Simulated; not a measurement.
A geometry of TiCo away from equilibrium: step 2 of the relaxation of a generated cell, TiCo built in the AFLOW prototype AB_cP8_198_a_a (B20, as in FeSi). Method: PBEsol (plane waves to 420 eV, PAW, scalar-relativistic). Γ-centred k-mesh 7×7×7 on the run's cell (coarser than for final values), Fermi–Dirac smearing 0.05 eV. The plane waves were selected for a different cell earlier on the path.

```xyz
8
Lattice="4.6987 0.0000 0.0000 0.0000 4.6987 0.0000 0.0000 0.0000 4.6987" Properties=species:S:1:pos:R:3 pbc="T T T"
Ti     0.6712     0.6712     0.6712
Ti     3.0205     1.6782     4.0275
Ti     4.0275     3.0205     1.6782
Ti     1.6782     4.0275     3.0205
Co     3.9581     3.9581     3.9581
Co     1.6087     3.0899     0.7406
Co     0.7406     1.6087     3.0899
Co     3.0899     0.7406     1.6087
```
Spin-polarised start, with parallel moments on Co.

Question: Give the Cartesian forces on all atoms (eV/Å).

Answer: 
| atom | Fx | Fy | Fz |
|---|---|---|---|
| Ti1 | 0.38 | 0.38 | 0.38 |
| Ti2 | 0.38 | -0.38 | -0.38 |
| Ti3 | -0.38 | 0.38 | -0.38 |
| Ti4 | -0.38 | -0.38 | 0.38 |
| Co5 | -0.11 | -0.11 | -0.11 |
| Co6 | -0.11 | 0.11 | 0.11 |
| Co7 | 0.11 | -0.11 | 0.11 |
| Co8 | 0.11 | 0.11 | -0.11 |

The path ends in P2₁3 (No. 198) (AFLOW prototype AB_cP8_198_a_a (B20, as in FeSi)). No spin polarisation in the result: the starting moments vanished. A magnetic state may lie lower.

The run could not lose the symmetry of its start: the end is stationary, and may be a saddle point rather than a minimum.

The end of the path is a generated cell of TiCo: the first start was made by placing the elements on the sites of a structure type, and the end was not matched to a known phase here, so it may be hypothetical. Known forms of TiCo include space group No. 221.
